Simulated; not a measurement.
# How the functional changes AcS (antiNiAs start)

The compound was started in one structure type and brought to zero pressure at each level (plane-wave PAW code unnamed, Gaussian smearing of 0.05 eV, scalar-relativistic unless SOC, spin–orbit coupling, is named).

The structure was built from a prototype; whether the compound forms in it isn't claimed.

The cell at LDA (neighbours within 15 % of each site's shortest distance, so a longer bond may be listed from one end only): Symmetry: P6_3/mmc, No. 194, hexagonal system. Conventional cell: a = 4.171 Å, b = 4.171 Å, c = 7.170 Å, α = 90.00°, β = 90.00°, γ = 120.00°. Ac (site symmetry -6m2) has 6 S at 3.00 Å as nearest neighbours. S (site symmetry -3m) is surrounded by 6 Ac at 3.00 Å.

```csv
level,cutoff (eV),k-mesh,final group,a (Å),c (Å),V (Å³/atom),gap (eV),B0 (GPa),E_f (eV/atom)
LDA,600,8×8×4,P6_3/mmc,4.171,7.170,27.01,metal,80,-2.09
PBE,600,10×10×6,P6_3/mmc,4.268,7.283,28.73,metal,67,-1.97
```

Predict the results of PBEsol (600 eV, 8×8×4 mesh).

final group P6_3/mmc, a (Å) 4.204, c (Å) 7.199, V (Å³/atom) 27.55, gap (eV) metal, B0 (GPa) 76, E_f (eV/atom) -2.04.

Volumes against PBE: LDA −6.0 %, PBEsol −4.1 %. LDA < PBEsol < PBE is the usual order of volumes: a stronger gradient correction lowers the energy of inhomogeneous, expanded densities and so lengthens the bonds (here 2.1 % in length from LDA to PBE, a third of the change in volume). Of these two, the larger cell is the softer: stretching the LDA crystal to the PBE volume along its own (Murnaghan) curve would take its modulus to B0 (V0/V)^B0′ = 80 × (27.01/28.73)^4.2 = 62 GPa, against 67 GPa found, so volume alone would soften it more than is found. The formation energy spans 0.12 eV/atom over the functionals (LDA lowest, PBE highest); the spread holds the functional's effect on the elements as well as on the compound.

The heavy elements are treated without spin–orbit coupling. The PAW datasets are PBE ones. E_f is the formation energy from the elements run alike, at 0 K, without zero-point energy or dispersion between the molecules, chains or layers of the solid elements; it is good to about 0.01 eV/atom as a calculation.

All runs used the PAW datasets of the set soft_2.

Wall-clock times with 4 atoms in the input, where recorded: PBEsol fixed-volume relaxation (4 runs), 5.1 to 7.3 s each on 4 threads; PBEsol single point, 9.7 s on 4 threads; LDA fixed-volume relaxation (4 runs), 11 to 17 s each on 4 threads; LDA single point, 24 s on 4 threads; PBE fixed-volume relaxation (7 runs), 40 to 58 s each on 2 threads; PBE single point, 1.9 min on 2 threads. The processor wasn't recorded. This isn't a like-for-like benchmark. The program was a development build.
